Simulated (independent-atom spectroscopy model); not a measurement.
Calculated for a thin film: kinematic factor at the mean atomic weight, Rutherford cross section in the laboratory frame with L'Ecuyer screening, area = atoms × cross section. Energy loss, isotope splitting and nuclear resonances are left out, resolution is ideal, and atoms about as light as the ion give no peak. Conditions: 2 MeV ⁴He ions, scattering angle 160°.

Question: Which composition gives this spectrum?

```
energy (keV)  relative intensity
        1615                50.8
        1806                16.4
        1847               100.0
```

In this model the signal per atom, relative to the largest, is 0.169 for the peak at 1615, 0.655 for the peak at 1806, 1.00 for the peak at 1847.

A. EuGe₂Pt₂
B. EuGePt
C. EuGe₁₂Pt₄
D. EuGe₃Pt

Answer: C. Assignments: 1615 Ge, 1806 Eu, 1847 Pt. Intensity over signal per atom gives Ge 50.8/0.169 ≈ 300, Eu 16.4/0.655 ≈ 25, Pt 100.0/1.00 ≈ 100, in the ratio 12 : 1 : 4.
